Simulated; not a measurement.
An input:

Input:
```yaml
crystal:
  lattice:
    - [7.8724060502, 0.0, 0.0]
    - [0.0, 7.9699330288, 0.0]
    - [-2.9692939105, 0.0, 9.134534334]
  atoms:
    - { symbol: Rb, position: [0.2301339511, 0.25, 0.5567025193] }
    - { symbol: Rb, position: [0.7698660489, 0.75, 0.4432974807] }
    - { symbol: Rb, position: [0.2513814252, 0.25, 0.0648757737] }
    - { symbol: Rb, position: [0.7486185748, 0.75, 0.9351242263] }
    - { symbol: Cd, position: [0.7824578749, 0.25, 0.6991004672] }
    - { symbol: Cd, position: [0.2175421251, 0.75, 0.3008995328] }
    - { symbol: I, position: [0.592872342, 0.25, 0.4070813056] }
    - { symbol: I, position: [0.407127658, 0.75, 0.5929186944] }
    - { symbol: I, position: [0.9806387821, 0.0140607977, 0.2393457384] }
    - { symbol: I, position: [0.0193612179, 0.9859392023, 0.7606542616] }
    - { symbol: I, position: [0.0193612179, 0.5140607977, 0.7606542616] }
    - { symbol: I, position: [0.9806387821, 0.4859392023, 0.2393457384] }
    - { symbol: I, position: [0.5880045756, 0.25, 0.8907172126] }
    - { symbol: I, position: [0.4119954244, 0.75, 0.1092827874] }
kpoints:
  mp_grid: { grid: [4, 4, 3] }
  band_path:
    path:
      - [[0.0, 0.0, 0.0], [0.0, 0.5, 0.0], [0.0, 0.5, 0.5], [0.0, 0.0, 0.5], [0.0, 0.0, 0.0], [-0.5, 0.0, 0.5], [-0.5, 0.5, 0.5], [0.0, 0.5, 0.0], [-0.5, 0.5, 0.0], [-0.5, 0.0, 0.0], [0.0, 0.0, 0.0]]  # Γ-Z-D-B-Γ-A-E-Z-C_2-Y_2-Γ
      - [VBM, CBM]
    npoints: 6
basis: { xc_grid: 2 }
hamiltonian:
  xc: lda
  pseudopotentials: { kind: paw }
scf:
  n_extra_bands: 28
  convergence: { dr2_threshold: 0.0000000001 }
  occupations: { method: fixed }
checkpoint: { write: static.run }
output:
  forces: true
  stress: true
  eigenvalues: true
  cutoff_correction: 700 eV
  dos:
    e_range: [-15.0, 12.0]
    de: 0.05
    nscf_kmesh: { grid: [6, 6, 5] }
    projected: { site_lists: { cell: [Cd, I, Rb] } }
```

Q: How many symmetry operations and irreducible k-points will the run report?

A: 4 operations, 21 of 48 k-points.

Q: With a cutoff of 420 eV, how many plane waves at Γ?

A: 11205.

It took roughly 20 core-minutes on shared server cores.

Space group P2_1/m. The workflow started from a Materials Project entry (that database holds measured and hypothetical structures alike); the Crystallography Open Database copy checked does not list it. Its standing as an ambient phase is unchecked. Symmetry was held in the LDA relaxation; whether a distortion lowers the energy is not shown. Spin–orbit coupling is left out wherever it is not named.

Potentials: the later of the program's two PAW sets.

The program is a plane-wave DFT code.
